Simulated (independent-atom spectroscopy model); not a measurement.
# InGaAg₂S₄: photoelectron survey

Material: InGaAg₂S₄, density 4.647 g/cm³ (from a DFT-relaxed cell). Simulated survey. Each area is atoms × Dirac-Hartree-Slater cross section × dipole angular factor (unpolarised light) × TPP-2M mean free path, with flat transmission and tabulated elemental binding energies, so there are no chemical shifts. The TPP-2M gap parameter is set to 0, which shortens the paths if the solid is an insulator. Listed are full shells bound by more than 14 eV, with kinetic energy above 150 eV and area above 1 % of the strongest (a doublet is listed only if both partners pass the cuts on binding and kinetic energy, and then whole if its stronger partner passes 1 %); Auger lines and the 2s levels of N, O and F are left out, and shallow levels are bands in real solids.

Conditions: photon energy 1486.7 eV, 45° between source and analyser.

```tsv
binding energy (eV)	assignment	relative intensity
16.9	In 4d5/2	7.8
17.7	In 4d3/2	5.4
18.7	Ga 3d	6.5
58.3	Ag 4p3/2	14.6
63.7	Ag 4p1/2	7.5
73.5	In 4p	13.0
97.0	Ag 4s	6.4
100.0	Ga 3p3/2	11.3
103.5	Ga 3p1/2	5.9
122.9	In 4s	3.7
159.5	Ga 3s	5.5
162.5	S 2p3/2	24.1
163.6	S 2p1/2	12.3
230.9	S 2s	26.6
368.3	Ag 3d5/2	100.0
374.0	Ag 3d3/2	68.6
443.9	In 3d5/2	59.1
451.4	In 3d3/2	40.6
573.0	Ag 3p3/2	62.9
603.8	Ag 3p1/2	30.7
665.3	In 3p3/2	32.3
703.2	In 3p1/2	15.4
719.0	Ag 3s	19.2
827.2	In 3s	9.2
1116.4	Ga 2p3/2	44.6
1143.2	Ga 2p1/2	22.0
1299.0	Ga 2s	7.7
```

Question: How do the shares of the listed intensity compare with the atomic fractions?

Answer: Ag: 46.8 % of the intensity, 25.0 % of the atoms; In: 28.1 % of the intensity, 12.5 % of the atoms; Ga: 15.6 % of the intensity, 12.5 % of the atoms; S: 9.5 % of the intensity, 50.0 % of the atoms. Subshell cross sections and mean free paths differ from peak to peak.
